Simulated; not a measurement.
Input file for the program:

Input:
```yaml
crystal:
  lattice:
    - [3.913687366, 0.0, 0.0]
    - [0.0, 3.913687366, 0.0]
    - [0.0, 0.0, 28.0]
  periodic: [true, true, false]
  atoms:
    - { symbol: C, position: [0.0, 0.0, 0.5] }
    - { symbol: C, position: [0.5, 0.5, 0.5] }
    - { symbol: B, position: [0.1550405744, 0.6550405744, 0.5194257606] }
    - { symbol: B, position: [0.8449594256, 0.3449594256, 0.5194257606] }
    - { symbol: B, position: [0.6550405744, 0.8449594256, 0.4805742394] }
    - { symbol: B, position: [0.3449594256, 0.1550405744, 0.4805742394] }
kpoints:
  mp_grid: { grid: [10, 10, 1] }
hamiltonian:
  xc: r2scan
  dispersion: d4
  pseudopotentials: { kind: paw }
scf:
  occupations: { method: gaussian, width: 0.01 }
relax:
  f_tol: 0.002
  max_steps: 80
  cell: { stress_2d_tol: 0.01 }
output:
  eigenvalues: true
```

Output (shortened):

```
Pseudopotential: C, paw, valence charge 4
Pseudopotential: B, paw, valence charge 3
Functional definition: r2SCAN
Crystal: 6 atoms, lattice volume = 428.875 Å³
Basis set: ecut = 500 eV, 10831 PW (Γ), exchange–correlation on 120×120×864 points (64 copies of the dense FFT grid, shifted against one another)
Bands: 16, of which v1, the nominal top of the filled ones, is band 10 counted from 1 (9 counted from 0)
Symmetry: 8 space group operations
Space group: P-421m (ITA 113), of the structure as read, at distance tolerance 7.5e-5 Å
k-points: 21 of 100
SCF iter   1: F=—  HF=-1125.740073 eV  |F-HF|=—  |Δ(HF+E_count)|=         —  Δρ=5.58e-3  dr2=1.39e-1  dr2_τ=8.21e-1  ethr=1.77e-3  ⟨swp⟩=14.3  Hψ=3478  notcnv=0
preconditioner: auto → Resta (q_TF=auto, 1.637 Å⁻¹)
SCF iter   2: F=—  HF=-1125.887453 eV  |F-HF|=—  |Δ(HF+E_count)|=   1.47e-1  Δρ=2.53e-3  dr2=1.27e-2  dr2_τ=3.24e-3  ethr=6.97e-4  ⟨swp⟩=3.0  Hψ=873  notcnv=0  defer=42
SCF iter   3: F=—  HF=-1125.893698 eV  |F-HF|=—  |Δ(HF+E_count)|=   6.24e-3  Δρ=1.12e-3  dr2=2.75e-3  dr2_τ=1.51e-4  ethr=6.34e-5  ⟨swp⟩=3.1  Hψ=623  notcnv=0  defer=42
SCF iter   4: F=—  HF=-1125.896743 eV  |F-HF|=—  |Δ(HF+E_count)|=   3.04e-3  Δρ=9.06e-5  dr2=2.15e-5  dr2_τ=1.28e-6  ethr=1.38e-5  ⟨swp⟩=3.9  Hψ=726  notcnv=0  defer=42
SCF iter   5: F=—  HF=-1125.896778 eV  |F-HF|=—  |Δ(HF+E_count)|=   3.49e-5  Δρ=2.30e-5  dr2=1.01e-6  dr2_τ=5.36e-8  ethr=1.07e-7  ⟨swp⟩=3.2  Hψ=721  notcnv=0  defer=42
SCF iter   6: F=-1125.896781 eV  HF=-1125.896781 eV  |F-HF|=5.66e-8  |Δ(HF+E_count)|=   2.98e-6  Δρ=3.55e-6  dr2=2.96e-8  dr2_τ=2.32e-9  ethr=5.00e-10  ⟨swp⟩=19.6  Hψ=2791  notcnv=0
SCF 1 converged in 6 iterations: F = -1125.896781 eV  dr2 = 2.96e-8
relax step   1: F+E_penalty+E_count = -1125.89678072 eV  Δ(F+E_penalty+E_count) = +0.000e0 eV  max|allowed force component| = 3.246e-3 eV/Å  Δτ_max = 0.0000 Å  P = +0.002 N/m  Ω = 428.875 Å³  fix = [c, alpha, beta]  reactions: c +0.000 N/m  (6 SCF iters, dr2 …
Crystal: 6 atoms, lattice volume = 428.886 Å³
iter 1 solved again at ethr=5.21e-10 eV; its pass at ethr=3.10e-3 eV (dr2=1.04e-7 eV) is discarded
SCF iter   1: F=—  HF=-1125.896782 eV  |F-HF|=—  |Δ(HF+E_count)|=         —  Δρ=6.43e-6  dr2=1.04e-7  dr2_τ=5.50e-8  ethr=5.21e-10  ⟨swp⟩=3.6  Hψ=2407  notcnv=0
preconditioner: auto → Resta (q_TF=auto, 1.637 Å⁻¹)
SCF iter   2: F=—  HF=-1125.896782 eV  |F-HF|=—  |Δ(HF+E_count)|=   1.11e-7  Δρ=3.40e-6  dr2=2.25e-8  dr2_τ=8.78e-10  ethr=5.19e-10  ⟨swp⟩=2.6  Hψ=506  notcnv=0
SCF iter   3: F=-1125.896782 eV  HF=-1125.896782 eV  |F-HF|=6.92e-10  |Δ(HF+E_count)|=   2.58e-8  Δρ=4.02e-7  dr2=3.85e-10  dr2_τ=3.86e-11  ethr=3.29e-12  ⟨swp⟩=7.3  Hψ=2207  notcnv=0
SCF 2 converged in 3 iterations: F = -1125.896782 eV  dr2 = 3.85e-10
relax step   2: F+E_penalty+E_count = -1125.89678169 eV  Δ(F+E_penalty+E_count) = -9.726e-7 eV  max|allowed force component| = 1.300e-3 eV/Å  Δτ_max = 0.0001 Å  P =  0.000 N/m  Ω = 428.886 Å³  energy of the carried Pulay correction = -1.582e-7 eV  fix = [c, …
Crystal: 6 atoms, lattice volume = 428.886 Å³
iter 1 solved again at ethr=5.29e-7 eV; its pass at ethr=3.10e-3 eV (dr2=1.06e-4 eV) is discarded
SCF iter   1: F=—  HF=-1125.896767 eV  |F-HF|=—  |Δ(HF+E_count)|=         —  Δρ=6.20e-7  dr2=7.71e-10  dr2_τ=6.47e-11  ethr=5.29e-7  ⟨swp⟩=6.0  Hψ=4888  notcnv=0
preconditioner: auto → Resta (q_TF=auto, 1.637 Å⁻¹)
SCF iter   2: F=—  HF=-1125.896782 eV  |F-HF|=—  |Δ(HF+E_count)|=   1.47e-5  Δρ=3.85e-7  dr2=5.38e-10  dr2_τ=9.65e-11  ethr=3.85e-12  ⟨swp⟩=5.6  Hψ=1231  notcnv=0
SCF iter   3: F=—  HF=-1125.896782 eV  |F-HF|=—  |Δ(HF+E_count)|=  2.59e-11  Δρ=2.12e-7  dr2=1.08e-10  dr2_τ=6.18e-12  ethr=2.69e-12  ⟨swp⟩=2.7  Hψ=564  notcnv=0
SCF iter   4: F=—  HF=-1125.896782 eV  |F-HF|=—  |Δ(HF+E_count)|=  1.86e-10  Δρ=3.63e-8  dr2=3.79e-12  dr2_τ=9.27e-13  ethr=1.00e-12  ⟨swp⟩=3.0  Hψ=611  notcnv=0
SCF iter   5: F=—  HF=-1125.896782 eV  |F-HF|=—  |Δ(HF+E_count)|=  1.00e-11  Δρ=2.49e-8  dr2=2.06e-12  dr2_τ=2.48e-13  ethr=1.00e-12  ⟨swp⟩=11.0  Hψ=2176  notcnv=0
SCF iter   6: F=-1125.896782 eV  HF=-1125.896782 eV  |F-HF|=1.39e-11  |Δ(HF+E_count)|=  7.73e-12  Δρ=1.34e-8  dr2=5.33e-13  dr2_τ=5.03e-14  ethr=1.00e-12  ⟨swp⟩=6.6  Hψ=1468  notcnv=0
SCF 3 converged in 6 iterations: F = -1125.896782 eV  dr2 = 5.33e-13
relax step   3: F+E_penalty+E_count = -1125.89678198 eV  Δ(F+E_penalty+E_count) = -2.860e-7 eV  max|allowed force component| = 1.305e-3 eV/Å  Δτ_max = 0.0000 Å  P =  0.000 N/m  Ω = 428.886 Å³  fix = [c, alpha, beta]  reactions: c  0.000 N/m  stress off target …
basis re-selected at this cell: Δ(F+E_penalty+E_count) = -2.860e-7 eV, ΔP =  0.000 N/m vs the last step
the relaxation is at rest under the 8 symmetry operations that the run kept from its start: a minimum is not shown …
SCF converged after 6 iterations
Stability not checked: this state was not tested for a lower state beside it, because too few of the mixer's solves of this state at the end of the SCF gave a …
Free energy (F): -1125.896782 eV
Harris-Foulkes:  -1125.896782 eV  (|F-HF|=1.39e-11)
Internal energy: -1125.896782 eV  (E = F + TS)
E sigma→0 (E₀):  -1125.896782 eV
Fermi energy:    -4.220129 eV
--- Per-component energies (eV) ---
  E_band       = -227.169650
  E_kinetic    = 367.076302
  E_local      = -15153.126420  (includes V_loc(G=0)·N_el)
  E_nonlocal   = 103.185071
  E_hartree    = 7378.043246
  E_xc         = -216.511530
  E_vxc        = -291.169539  (∫ρ·V_xc dr)
  E_paw        = -521.881945  (= ΣΔE_a)
  E_vpaw       = -24.524394  (= ΣTr[D̂ρ^β])
  E_aug_tail   = 0.000004  (compensation charges beyond the density's cutoff)
  E_vtau       = 15.302844  (kinetic-family band-sum trace: ∫τ·v_τ [+ j·A + Jᵃ·Aᵃ] dr)
  E_ewald      = 6917.652875
  E_disp       = -0.211068  (pairwise vdW)
  E_core_change = -0.123316  (= ΣΔE_core)
  E_smearing   =  0.000000  (= −TS)
  E_closure    = 0.000000  (closes the sum)
  Σ components = -1125.896782   (vs F -1125.896782, Δ=0.00e0)
  [band-id]    e_kinetic+e_local+e_nonlocal+2·e_hartree+e_vxc+e_vpaw+e_augmentation_tail+e_vtau = -227.169640   (vs E_band -227.169650, Δ=9.73e-6)
--- Forces (eV/Å), atoms counted from 1 ---
  atom   1  C      0.00000000     0.00000000     0.00000000
  atom   2  C      0.00000000     0.00000000     0.00000000
  atom   3  B      0.00130458     0.00130458    -0.00060985
  atom   4  B     -0.00130458    -0.00130458    -0.00060985
  atom   5  B      0.00130458    -0.00130458     0.00060985
  atom   6  B     -0.00130458     0.00130458     0.00060985
  max |Σ_I F_I| component: 3.37e-16 eV/Å
--- 2D stress c σ (N/m, compression-positive) ---
       -0.000399       0.000000       0.000000
        0.000000      -0.000399       0.000000
        0.000000       0.000000       0.000000
  P = ½ c Tr σ = -0.0004 N/m
--- Band table (eV; the first three rows and the last of 21) ---
  k-point 0: bands = ["-21.0324", "-16.2262", "-12.9106", "-12.9106", "-11.9001", "-9.4062", "-8.1407", "-8.1407", "-6.7986", "-6.5847", "-3.3504", "-1.1320 (-1.1320°)", "-1.0309 (-1.0309°)", "-1.0309 (-1.0309°)", "0.0104", "0.1412"]
  k-point 1: bands = ["-20.9607", "-16.4598", "-12.9775", "-12.8496", "-11.6489", "-9.3197", "-8.5500", "-8.1159", "-6.7641", "-6.4855", "-3.2401", "-1.1289 (-1.1289°)", "-1.0339 (-1.0339°)", "-1.0010 (-1.0010°)", "0.1353", "0.2540"]
  k-point 2: bands = ["-20.7464", "-17.0555", "-12.9582", "-12.6712", "-11.1723", "-9.4425", "-9.3091", "-7.6608", "-7.2282", "-6.0005", "-2.9666", "-1.3283 (-1.3283°)", "-0.9336 (-0.9336°)", "-0.8650 (-0.8649°)", "0.4445", "0.5640"]
  k-point 20: bands = ["-18.4925", "-18.4925", "-15.5399", "-15.5399", "-8.5030", "-8.5030", "-7.2572", "-7.2572", "-6.6859", "-6.6859", "-1.8255", "-1.8255", "0.8663", "0.8663", "3.2673", "3.2673"]
  ° read free of the cell's end (the report's vacuum.weakly_bound_levels)
--- Relaxed structure (2 steps of the walk, 2 accepted, 1 SCFs on fresh bases) ---
  F+E_penalty+E_count = -1125.89678198 eV   max|allowed force component| = 1.305e-3 eV/Å   (the final SCF, on the basis selected at the relaxed cell)
  cell:  # Å, volume = 428.8861 Å³
    - [3.9137399629058485, 0.0, -4.532745445315475e-84]
    - [0.0, 3.9137399629058485, 2.2829296725383796e-97]
    - [-3.2428975694742115e-83, 1.6332942530462366e-96, 28.0]
  atoms:
    - { symbol: C, position: [0.0, 0.0, 0.5] }
    - { symbol: C, position: [0.5, 0.5, 0.5] }
    - { symbol: B, position: [0.1550520612040291, 0.655052061204029, 0.5194235042870868] }
    - { symbol: B, position: [0.8449479387959711, 0.3449479387959709, 0.5194235042870868] }
    - { symbol: B, position: [0.655052061204029, 0.8449479387959711, 0.48057649571291317] }
    - { symbol: B, position: [0.3449479387959709, 0.1550520612040291, 0.48057649571291317] }
```

Cost: very roughly 2.7 core-minutes on shared cores.

Space group P-42_1m (buckled pentagonal (penta-graphene)-type). The layer was typed in or built on a layer type; whether it exists free-standing was not checked. The r²SCAN+D4 relaxation kept the symmetry of its start; its stability against distortions is not shown here.

Potentials: the later of the program's two PAW sets.

The program is a plane-wave DFT code.
